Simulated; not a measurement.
ZrO:
```cif
data_O3Zr3
_chemical_formula_sum 'Zr3 O3'
_space_group_name_H-M_alt 'P-62m'
_space_group_IT_number 189
_space_group_name_Hall 'P -6 -2'
_cell_length_a 5.24836
_cell_length_b 5.24836
_cell_length_c 3.16591
_cell_angle_alpha 90.000
_cell_angle_beta 90.000
_cell_angle_gamma 120.000
loop_
_atom_site_label
_atom_site_type_symbol
_atom_site_symmetry_multiplicity
_atom_site_Wyckoff_symbol
_atom_site_fract_x
_atom_site_fract_y
_atom_site_fract_z
_atom_site_occupancy
Zr1 Zr 1 a 0.00000 0.00000 0.00000 1
Zr2 Zr 2 d 0.33333 0.66667 0.50000 1
O1 O 3 f 0.00000 0.40670 0.00000 1
```

Relaxed with PBEsol.

Task: Which orbitals make up the states near the Fermi level in plane-wave PAW PBEsol?

Result: Within 0.5 eV of the Fermi level: Zr 4d 77 %, O 2p 12 %, Zr 5s 6 %. Projections are on Löwdin-orthogonalised atomic valence shells; empty p or d shells of many metals are not among them.

Task: Tabulate the density of states.

Result: States/eV per cell of 6 atoms, in 0.25 eV bins, energy from the Fermi level.

```
E (eV)  total  Zr 4d  O 2p  Zr 5s
------  -----  -----  ----  -----
-7.85    4.34   1.01  3.02   0.17
-7.60    4.46   0.96  3.20   0.16
-7.35    7.75   1.65  5.72   0.15
-7.10    7.70   1.42  5.91   0.10
-6.85    7.03   0.96  5.67   0.13
-6.60    4.46   0.60  3.62   0.07
-6.35    3.45   0.43  2.87   0.04
-6.10    4.60   0.51  3.93   0.04
-5.85    5.52   0.58  4.78   0.03
-5.60    5.76   0.56  5.06   0.03
-5.35    1.11   0.09  1.00   0.00
-5.10    0.00   0.00  0.00   0.00
-4.85    0.00   0.00  0.00   0.00
-4.60    0.00   0.00  0.00   0.00
-4.35    0.00   0.00  0.00   0.00
-4.10    0.00   0.00  0.00   0.00
-3.85    0.11   0.06  0.01   0.03
-3.60    0.21   0.13  0.02   0.06
-3.35    0.30   0.18  0.02   0.08
-3.10    0.42   0.26  0.03   0.11
-2.85    0.77   0.50  0.05   0.19
-2.60    0.66   0.43  0.05   0.16
-2.35    0.57   0.37  0.05   0.13
-2.10    3.06   2.60  0.15   0.22
-1.85    4.24   3.52  0.24   0.30
-1.60    4.30   3.55  0.28   0.25
-1.35    3.67   2.99  0.25   0.23
-1.10    2.65   2.17  0.22   0.15
-0.85    1.64   1.30  0.19   0.09
-0.60    0.68   0.49  0.10   0.06
-0.35    0.43   0.29  0.07   0.04
-0.10    0.30   0.20  0.05   0.03
0.15     0.15   0.11  0.02   0.01
0.40     2.19   1.77  0.22   0.08
0.65     1.94   1.57  0.17   0.09
0.90     3.44   2.95  0.24   0.08
1.15     4.57   3.91  0.28   0.09
1.40     5.34   4.49  0.37   0.09
1.65     4.41   3.67  0.37   0.11
1.90     3.83   3.11  0.35   0.11
2.15     7.22   5.81  0.76   0.18
2.40     5.34   4.24  0.48   0.20
2.65     6.29   5.23  0.46   0.18
2.90     5.90   4.84  0.50   0.15
3.15     6.43   5.19  0.56   0.21
3.40     8.31   6.61  0.84   0.28
3.65     6.40   4.97  0.73   0.25
```

The start of the workflow was typed in or built on a structure type; neither database checked (COD, Materials Project) lists it. COD files the formula under space group No. 225. Its standing as an ambient phase is unchecked. Symmetry was held in the PBEsol relaxation; its stability against distortions is not shown here. The run is not spin-polarised. A small band overlap can be real or an error of a semilocal functional. Spin–orbit coupling is left out wherever it is not named.

Potentials: the earlier of the program's two PAW sets. The files were generated under PBE; for other functionals the program regenerates the frozen cores, and for LDA and PBEsol the local potential too.
